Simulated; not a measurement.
Relaxed SiSe2 (SiS2 type, space group Ibam):

```
SiSe2
1.0
   -3.15068     4.65079     2.92779
    3.15068    -4.65079     2.92779
    3.15068     4.65079    -2.92779
Se Si
4 2
Direct
  0.87171   0.79484   0.66655
  0.37171   0.70516   0.07686
  0.62829   0.29484   0.92314
  0.12829   0.20516   0.33345
  0.75000   0.75000   0.00000
  0.25000   0.25000   0.00000
```

Scan: atom 6 (Si, nearest neighbour Se at 2.289 Å; its periodic images, about 5.9 Å or more away, move with it) is displaced along Cartesian [111], direction (0.577, 0.577, 0.577) in Cartesian axes, by s. The other atoms stay.

Method: PBEsol (plane waves to 420 eV, PAW, scalar-relativistic). k mesh 6×6×6 (Γ-centred), Fermi-Dirac smearing 0.05 eV. E stands for the smeared free energy. SiSe2 was relaxed with its symmetry unable to fall. The zero of ΔE is the undisplaced structure.

```csv
s (Å),ΔE (meV/cell)
-0.460,2670
-0.368,1510
-0.276,757
-0.184,301
-0.092,68
0.000,0
0.092,56
0.184,202
0.276,412
0.368,661
0.460,withheld
```

Task: Fit a polynomial form (powers 2, 3, 4) to the given rows and predict ΔE at s = 0.460.

Result: Least squares on the 10 given rows: ΔE = (7021)·s² + (-8544)·s³ + (7766)·s⁴, in meV/cell with s in Å; root-mean-square residual 6.1 meV/cell. At 0.460 the fit gives 1002 meV/cell; the calculation gives 929 meV/cell, so the extrapolation is off by 73 (+7.9 %). The quadratic term alone would give 1486 meV/cell.

(For displaced atoms, the force is minus the slope of the energy, and its curvature is a force constant, which sets phonon frequencies.)
